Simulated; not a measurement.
Crystals of one structure type (NiAs type), relaxed and computed with an electronic-structure code at the PBE level (PAW).

```json
[
 {"crystal": "VSi", "a (Å)": "2.811", "V (Å³/atom)": "13.25", "spin order and moments (μB)": "moments vanished", "ΔH_f (eV/atom)": "-0.35"},
 {"crystal": "YSi", "a (Å)": "3.835", "V (Å³/atom)": "25.07", "spin order and moments (μB)": "not spin-polarised", "ΔH_f (eV/atom)": "-0.37"},
 {"crystal": "ZrSi", "a (Å)": "3.740", "V (Å³/atom)": "20.68", "spin order and moments (μB)": "not spin-polarised", "ΔH_f (eV/atom)": "-0.50"},
 {"crystal": "NbSi", "a (Å)": "3.189", "V (Å³/atom)": "16.55", "spin order and moments (μB)": "not spin-polarised", "ΔH_f (eV/atom)": "-0.35"},
 {"crystal": "SiRh", "a (Å)": "3.535", "V (Å³/atom)": "14.86", "spin order and moments (μB)": "not spin-polarised", "ΔH_f (eV/atom)": "-0.65"},
 {"crystal": "HfSi", "a (Å)": "3.738", "V (Å³/atom)": "20.12", "spin order and moments (μB)": "not spin-polarised", "ΔH_f (eV/atom)": "-0.44"},
 {"crystal": "TaSi", "a (Å)": "___", "V (Å³/atom)": "___", "spin order and moments (μB)": "not spin-polarised", "ΔH_f (eV/atom)": "___"},
 {"crystal": "SiW", "a (Å)": "3.134", "V (Å³/atom)": "15.00", "spin order and moments (μB)": "not spin-polarised", "ΔH_f (eV/atom)": "-0.09"}
]
```

Fill in the missing entries.


- TaSi, a (Å): 3.045
- TaSi, V (Å³/atom): 16.04
- TaSi, ΔH_f (eV/atom): -0.28

Constructed cells (a structure type filled with these elements, in neither database checked): VSi, NiAs type; YSi, NiAs type; ZrSi, NiAs type; NbSi, NiAs type; SiRh, NiAs type; HfSi, NiAs type; TaSi, NiAs type; SiW, NiAs type. Began spin-polarised and lost the moments: VSi, NiAs type. All cells were relaxed under the symmetry of their starts (and spin orders); stability against distortions was not tested throughout. Rows with no word on spin ran without spin polarisation. Scalar-relativistic: spin–orbit coupling is off unless named, which matters more the heavier the elements.

Potentials: the later of the program's two PAW sets.

Formation energies count from the lowest solids of the elements computed at the same level, not from gases.
